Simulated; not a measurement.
LiBr:
```yaml
crystal:
  lattice:
    - [0.00000, 2.65515, 2.65515]
    - [2.65515, 0.00000, 2.65515]
    - [2.65515, 2.65515, 0.00000]
  atoms:
    - { symbol: Li, position: [0.00000, 0.00000, 0.00000] }
    - { symbol: Br, position: [0.50000, 0.50000, 0.50000] }
```

This is the LDA-relaxed structure.

All from the unnamed program at the LDA level (PAW), unless another level is named. Predict the electronic dielectric constant ε∞ (DFPT).

3.69.

Give the Born charges (a third of the trace).

Li +1.21, Br -1.21 e.

Space group Fm-3m (rock salt). The cell was relaxed with LDA under the symmetry of its start; phonons on a q-mesh show no instability. Scalar-relativistic: spin–orbit coupling is off unless named, which matters more the heavier the elements.

Potentials: the later of the program's two PAW sets.
